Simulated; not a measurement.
Cs₂SnI₆:
```xyz
9
Lattice="0.0000 5.9195 5.9195 5.9195 0.0000 5.9195 5.9195 5.9195 0.0000" Properties=species:S:1:pos:R:3 pbc="T T T"
I      2.8847     5.9195     5.9195
I      5.9195     2.8847     5.9195
I      8.9542     5.9195     5.9195
I      5.9195     8.9542     5.9195
I      5.9195     5.9195     2.8847
I      5.9195     5.9195     8.9542
Cs     2.9597     2.9597     2.9597
Cs     8.8792     8.8792     8.8792
Sn     0.0000     0.0000     0.0000
```

Relaxed with r²SCAN. Special points in fractions of this cell's reciprocal vectors: Γ (0.000, 0.000, 0.000); X (0.500, 0.000, 0.500); U (0.625, 0.250, 0.625); K (0.375, 0.375, 0.750); L (0.500, 0.500, 0.500); W (0.500, 0.250, 0.750).

### Question
List the band energies nearest the valence-band maximum at these points for r²SCAN in a plane-wave PAW code.

### Answer
In eV from the valence-band maximum; about four levels below and three above (degenerate sets whole), none deeper than 8.9 eV; points with the same levels are listed once.

```
k                             below                above
-  --------------------------------  -------------------
Γ  -0.47 -0.47 -0.47 0.00 0.00 0.00  0.46 4.52 4.52 4.52
X           -0.67 -0.67 -0.63 -0.02       1.64 4.97 4.97
U           -0.67 -0.60 -0.58 -0.16       1.61 4.70 5.14
L     -0.45 -0.45 -0.33 -0.27 -0.27  1.34 3.96 5.50 5.50
W           -0.71 -0.61 -0.35 -0.35  1.64 4.91 5.11 5.11
```

Space group Fm-3m. The cell was relaxed with r²SCAN under the symmetry of its start; of distortions, only those at the zone centre were tested. Scalar-relativistic: spin–orbit coupling is off unless named, which matters more the heavier the elements.

Potentials: the later of the program's two PAW sets.
